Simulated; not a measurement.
Alloying TiGe2 with Si

The calculation used DFT r2SCAN, scalar-relativistic, plane waves, PAW. Settings: 500 eV cutoff, 8×6×6 k-mesh, Gaussian smearing of 0.10 eV, no spin polarisation.

The relaxed crystal:

```
Ti Ge
1.0
    -5.03610    0.00000    0.00000
     0.00000   -4.37139    4.31246
     0.00000    4.37139    4.31246
Ti Ge
4 8
Direct
  0.50000 0.50000 0.50000
  0.00000 0.00000 0.00000
  0.75000 0.00000 0.50000
  0.25000 0.50000 0.00000
  0.50000 0.16838 0.16838
  0.00000 0.66838 0.66838
  0.50000 0.83162 0.83162
  0.00000 0.33162 0.33162
  0.25000 0.83162 0.33162
  0.75000 0.33162 0.83162
  0.25000 0.16838 0.66838
  0.75000 0.66838 0.16838
```

Si takes some of the 8 Ge sites (atoms counted from 1 in the order above); cell and atoms are relaxed within the symmetry of each ordered start. The mixing energy is per mixed site over the two end members in this structure and cell, which needn't be the stable phases, so a gain doesn't show that the mixture is stable. These are small ordered cells, not random alloys.

End members: TiGe2 at 15.82 Å³/atom and TiSi2 at 13.97 Å³/atom.

Q: Do Ge and Si mix with a gain or a cost in energy here?

A: With a cost in all cells computed: 23.2 meV/site at x = 0.250 (sites 9 11), 27.5 meV/site at x = 0.500 (sites 6 8 10 12), 28.7 meV/site at x = 0.750 (sites 5 6 7 8 9 10).

Q: How well does Vegard's rule hold for the volume?

A: The excess over the straight line is -0.02 % at x = 0.250, -0.02 % at x = 0.500, -0.05 % at x = 0.750.

Cost: 5 runs of about 95 core-minutes in all, on Intel Xeon Processor @ 2.50GHz (Skylake/Cascade Lake) (shared hosts).